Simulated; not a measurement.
Data:

AlGa3N4:
```
AlGa3N4
1.0
    4.42702     0.00000     0.00000
    0.00000     4.42702     0.00000
    0.00000     0.00000     4.42702
Al Ga N
1 3 4
Direct
  0.00000   0.00000   0.00000
  0.50000   0.50000   0.00000
  0.00000   0.50000   0.50000
  0.50000   0.00000   0.50000
  0.75481   0.75481   0.24519
  0.75481   0.24519   0.75481
  0.24519   0.24519   0.24519
  0.24519   0.75481   0.75481
```

This is the LDA-relaxed structure.

All from LDA in a plane-wave PAW code, unless another level is named. What is the electronic dielectric constant ε∞ (DFPT)?

5.39.

Predict the Born charges (a third of the trace).

Al +2.57, Ga +2.61, N -2.60 e.

Next, the largest static χ(2) component?

6.7 pm/V.

Give the static dielectric constant ε0 (ions relaxed, cell fixed).

9.56.

Space group P-43m. The first step of the workflow began from a Materials Project structure, measured or hypothetical; the Crystallography Open Database copy checked does not list it. With Al and Ga taken as one species the cell has the higher symmetry F-43m, so it may be an ordered model of a mixed-site phase. Its standing as an ambient phase is unchecked. The LDA relaxation kept the symmetry of its start; phonons on a q-mesh show no instability. Spin–orbit coupling is left out wherever it is not named.

Potentials: the later of the program's two PAW sets.
